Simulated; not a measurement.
A run. Input:

Input:
```yaml
crystal:
  lattice:
    - [3.156304475, 0.0, 0.0]
    - [0.0, 3.156304475, 0.0]
    - [0.0, 0.0, 3.156304475]
  atoms:
    - { symbol: Ti, position: [0.0, 0.0, 0.0] }
    - { symbol: Al, position: [0.5, 0.5, 0.5] }
kpoints:
  mp_grid: { grid: [13, 13, 13] }
  band_path:
    path:
      - [[0.0, 0.0, 0.0], [0.0, 0.5, 0.0], [0.5, 0.5, 0.0], [0.0, 0.0, 0.0], [0.5, 0.5, 0.5], [0.0, 0.5, 0.0]]  # Γ-X-M-Γ-R-X
      - [[0.5, 0.5, 0.5], [0.5, 0.5, 0.0]]  # R-M
    npoints: 18
basis: { xc_grid: 2 }
hamiltonian:
  xc: pbesol
  pseudopotentials: { kind: paw }
scf:
  n_extra_bands: 8
  convergence: { dr2_threshold: 0.0000000001 }
  occupations: { method: gaussian, width: 0.1 }
checkpoint: { write: metal.run }
output:
  forces: true
  stress: true
  eigenvalues: true
  cutoff_correction: 700 eV
  dos:
    e_range: [-15.0, 12.0]
    de: 0.05
    nscf_kmesh: { grid: [20, 20, 20] }
    projected: { site_lists: { cell: [Al, Ti] } }
```

Output (shortened):

```
Pseudopotential: Ti, paw, valence charge 12
Pseudopotential: Al, paw, valence charge 3
Functional definition: PBEsol
Crystal: 2 atoms, lattice volume = 31.444 Å³
Basis set: ecut = 420 eV, 619 PW (Γ), exchange–correlation on 48×48×48 points (8 copies of the dense FFT grid, shifted against one another)
Bands: 16, of which v1, the nominal top of the filled ones, is band 8 counted from 1 (7 counted from 0)
Symmetry: 48 space group operations
Space group: Pm-3m (ITA 221), of the structure as read, at distance tolerance 3.2e-5 Å
k-points: 84 of 2197
SCF iter   1: F=—  HF=-2998.995866 eV  |F-HF|=—  |Δ(HF+E_count)|=         —  Δρ=5.28e-3  dr2=1.27e-2  ethr=1.77e-3  ⟨swp⟩=5.0  Hψ=6202  notcnv=0  defer=1
preconditioner: auto → none
SCF iter   2: F=—  HF=-2998.994234 eV  |F-HF|=—  |Δ(HF+E_count)|=   1.63e-3  Δρ=3.92e-3  dr2=8.61e-3  ethr=8.46e-5  ⟨swp⟩=1.0  Hψ=2016  notcnv=0  defer=14
SCF iter   3: F=—  HF=-2998.991973 eV  |F-HF|=—  |Δ(HF+E_count)|=   2.26e-3  Δρ=6.27e-4  dr2=1.33e-4  ethr=5.74e-5  ⟨swp⟩=1.4  Hψ=1223  notcnv=0  defer=14
SCF iter   4: F=—  HF=-2998.991963 eV  |F-HF|=—  |Δ(HF+E_count)|=   1.03e-5  Δρ=1.01e-4  dr2=1.93e-6  ethr=8.88e-7  ⟨swp⟩=2.0  Hψ=1358  notcnv=0  defer=14
SCF iter   5: F=—  HF=-2998.991973 eV  |F-HF|=—  |Δ(HF+E_count)|=   9.89e-6  Δρ=8.30e-6  dr2=8.38e-9  ethr=1.29e-8  ⟨swp⟩=2.6  Hψ=1723  notcnv=0  defer=14
SCF iter   6: F=—  HF=-2998.991973 eV  |F-HF|=—  |Δ(HF+E_count)|=   1.54e-9  Δρ=9.53e-7  dr2=2.58e-10  ethr=5.58e-11  ⟨swp⟩=2.0  Hψ=1770  notcnv=0  defer=14
SCF iter   7: F=-2998.991973 eV  HF=-2998.991973 eV  |F-HF|=1.36e-12  |Δ(HF+E_count)|=  5.68e-11  Δρ=8.09e-8  dr2=1.99e-12  ethr=1.00e-12  ⟨swp⟩=6.9  Hψ=4588  notcnv=0
SCF 1 converged in 7 iterations: F = -2998.991973 eV  dr2 = 1.99e-12
NSCF: frozen V_eff on 110 k-points
NSCF: frozen V_eff on 286 k-points
SCF converged after 7 iterations
Free energy (F): -2998.991973 eV
Harris-Foulkes:  -2998.991973 eV  (|F-HF|=1.36e-12)
Internal energy: -2998.980759 eV  (E = F + TS)
E sigma→0 (E₀):  -2998.986366 eV
Entropy (-TS):   -0.011214 eV (-5.607 meV/atom)
Estimated correction to a cutoff of 700 eV: -0.001485 eV
Fermi energy:    11.632331 eV
--- Per-component energies (eV) ---
  E_band       = -158.278522
  E_kinetic    = 297.246754
  E_local      = -1011.053457  (includes V_loc(G=0)·N_el)
  E_nonlocal   = 20.701389
  E_hartree    = 430.790032
  E_xc         = -136.939598
  E_vxc        = -151.744185  (∫ρ·V_xc dr)
  E_paw        = -1477.938466  (= ΣΔE_a)
  E_vpaw       = -175.009139  (= ΣTr[D̂ρ^β])
  E_aug_tail   = 0.000109  (compensation charges beyond the density's cutoff)
  E_ewald      = -1121.946046
  E_core_change = 0.158523  (= ΣΔE_core)
  E_smearing   = -0.011214  (= −TS)
  E_closure    =  0.000000  (closes the sum)
  Σ components = -2998.991973   (vs F -2998.991973, Δ=0.00e0)
  [band-id]    e_kinetic+e_local+e_nonlocal+2·e_hartree+e_vxc+e_vpaw+e_augmentation_tail = -158.278464   (vs E_band -158.278522, Δ=5.78e-5)
--- Forces (eV/Å), atoms counted from 1 ---
  atom   1  Ti     0.00000000     0.00000000     0.00000000
  atom   2  Al     0.00000000     0.00000000     0.00000000
  max |Σ_I F_I| component: 0.0 eV/Å
--- Stress (GPa, compression-positive) ---
       -0.012200       0.000000       0.000000
        0.000000      -0.012200       0.000000
        0.000000       0.000000      -0.012200
  P = ⅓ Tr σ = -0.0122 GPa (-0.122 kbar)
--- Band table (eV; the first three rows and the last of 84) ---
  k-point 0: bands = ["-44.9574", "-21.2671", "-21.2671", "-21.2671", "2.2857", "10.1497", "10.1497", "13.4807", "13.4807", "13.4807", "16.1521", "16.1521", "16.1521", "20.5882", "20.5882", "23.8093"]
  k-point 1: bands = ["-44.9565", "-21.2781", "-21.2661", "-21.2661", "2.3821", "10.1030", "10.1934", "13.3119", "13.3119", "13.4926", "15.7569", "16.3899", "16.3899", "20.4543", "20.9622", "24.1260"]
  k-point 2: bands = ["-44.9538", "-21.3083", "-21.2635", "-21.2635", "2.6680", "9.9005", "10.3189", "12.9360", "12.9360", "13.5256", "15.0349", "16.9762", "16.9762", "20.0810", "21.5864", "25.1517"]
  k-point 83: bands = ["-44.9094", "-21.4038", "-21.4035", "-21.4035", "8.3143", "8.5202", "8.5202", "12.6445", "14.0187", "14.0187", "14.2491", "15.1160", "15.1160", "18.4338", "18.4338", "18.6158"]
```

Cost: very roughly 6 core-seconds on shared cores.

The workflow started from a Materials Project entry (that database holds measured and hypothetical structures alike); the Crystallography Open Database copy checked does not list it. With Ti and Al taken as one species the cell has the higher symmetry Im-3m, so it may be an ordered model of a mixed-site phase. It is not the phase usual at ambient conditions (space group No. 123). The cell was relaxed with PBEsol under the symmetry of its start. At this level the phase is dynamically unstable (imaginary phonons). No spin polarisation was allowed.

Potentials: the later of the program's two PAW sets.

The program is a plane-wave DFT code.
